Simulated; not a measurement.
In3Co:
```cif
data_Co4In12
_chemical_formula_sum 'In12 Co4'
_space_group_name_H-M_alt 'P42/mnm'
_space_group_IT_number 136
_space_group_name_Hall '-P 4n 2n'
_cell_length_a 6.80705
_cell_length_b 6.80705
_cell_length_c 7.07700
_cell_angle_alpha 90.000
_cell_angle_beta 90.000
_cell_angle_gamma 90.000
loop_
_atom_site_label
_atom_site_type_symbol
_atom_site_symmetry_multiplicity
_atom_site_Wyckoff_symbol
_atom_site_fract_x
_atom_site_fract_y
_atom_site_fract_z
_atom_site_occupancy
In1 In 4 c 0.00000 0.50000 0.00000 1
In2 In 8 j 0.34593 0.34593 0.25795 1
Co1 Co 4 f 0.15288 0.15288 0.00000 1
```

This is the r²SCAN-relaxed structure.

All from the unnamed program at the r²SCAN level (PAW), unless another level is named. Predict the formation energy from the elements (no fitted shifts).

-10 meV/atom.

What about the density of states at the Fermi level?

0.22 states/eV per atom (mean over ±0.08 eV).

Space group P4_2/mnm. The workflow started from a Materials Project entry (that database holds measured and hypothetical structures alike); the Crystallography Open Database files this formula in space group No. 136, but the cells were not matched. Whether it is the stable phase at ambient conditions was not checked. The cell was relaxed with r²SCAN under the symmetry of its start; whether a distortion lowers the energy is not shown. No spin polarisation was allowed. The references are the lowest solids computed at this level, not always the standard phases. Spin–orbit coupling is left out wherever it is not named.

Potentials: the earlier of the program's two PAW sets.
